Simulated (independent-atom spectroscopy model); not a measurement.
**X-ray reflectivity of SrTiO₃ / Nb₂O₅ / PbS / InP**

Simulated: specular X-ray reflectivity by Parratt recursion with Névot-Croce roughness and Henke factors; no beam divergence or background; θ is the grazing angle of incidence, not 2θ. Photon energy 6930.3 eV; layers from the top.

```csv
layer,density (g/cm³),thickness (nm),roughness of its top (nm)
SrTiO₃,4.96,8.6,1
Nb₂O₅,4.16,41.7,0.47
PbS,6.91,2.4,0.32
InP,4.81,substrate,0.17
```

```
θ (°)  log₁₀ R
 0.07    -0.01
 0.09    -0.01
 0.11    -0.02
 0.13    -0.02
 0.15    -0.02
 0.17    -0.03
 0.19    -0.03
 0.21    -0.04
 0.23    -0.05
 0.25    -0.05
 0.27    -0.06
 0.29    -0.08
 0.31    -0.11
 0.33    -0.21
 0.35    -0.37
 0.37    -0.68
 0.39    -0.68
 0.41    -0.79
 0.43    -1.18
 0.45    -1.08
 0.47    -1.09
 0.49    -1.47
 0.51    -1.75
 0.53    -1.50
 0.55    -1.56
 0.57    -2.06
 0.59    -2.45
 0.61    -1.98
 0.63    -1.97
 0.65    -2.48
 0.67    -3.38
 0.69    -2.41
 0.71    -2.26
 0.73    -2.63
 0.75    -4.22
 0.77    -2.75
 0.79    -2.42
 0.81    -2.56
 0.83    -3.35
 0.85    -3.39
 0.87    -2.66
 0.89    -2.56
 0.91    -2.86
 0.93    -4.02
 0.95    -3.29
 0.97    -2.80
 0.99    -2.79
 1.01    -3.19
 1.03    -5.13
 1.05    -3.47
 1.07    -3.06
 1.09    -3.11
 1.11    -3.59
 1.13    -4.78
 1.15    -3.66
 1.17    -3.38
 1.19    -3.51
 1.21    -4.03
 1.23    -4.19
 1.25    -3.73
```

The reflectivity stays below one half from 0.35° on. Away from its ends the grid shows 10 minima deeper than 0.02 in log₁₀ R, and log₁₀ R is -3.7 at 1.25°.
